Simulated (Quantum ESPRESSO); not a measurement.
**How field gradients follow strain in SnF3 (Fm-3m)**

```xyz
8
Lattice="0.0000 4.3490 4.3490 4.3490 0.0000 4.3490 4.3490 4.3490 0.0000" Properties=species:S:1:pos:R:3 pbc="T T T"
Sn     4.3490     4.3490     4.3490
Sn     0.0000     0.0000     0.0000
F      4.3490     6.3338     4.3490
F      4.3490     2.3642     4.3490
F      2.3642     4.3490     4.3490
F      6.3338     4.3490     4.3490
F      4.3490     4.3490     6.3338
F      4.3490     4.3490     2.3642
```
The cell comes from the Materials Project (a computed structure). It is SnF3 in Fm-3m; whether this form has been observed was not checked. Stability against distortions was not tested. Forces on the atoms reach 0.21 eV/Å at this level.

Isotropic strain: all lattice vectors are scaled together, so the volume changes by about three times as much; fractional positions kept.

Method: field gradients by the PAW reconstruction of the field gradient on a scalar-relativistic PBE ground state (a modified build of Quantum ESPRESSO, JTH datasets), 22.5 Ha, k-mesh 5×5×5 through Γ. Values are those of the named site's first atom. Cores are frozen. Against all-electron runs on small test molecules, this scheme's |Vzz| missed by −6 to +4 % (−29 % in KF) on F. Sn had no test against all-electron runs. Spin–orbit coupling is left out, a limit on Sn.

Unchanged cell: Vzz F (a.u.) = 1.503.

How do these values move along the path (lattice scale factor: 0.98, 1.02)?


| lattice scale factor | Vzz F (a.u.) |
|---|---|
| 0.98 | 1.399 |
| 1 | 1.503 |
| 1.02 | 1.602 |
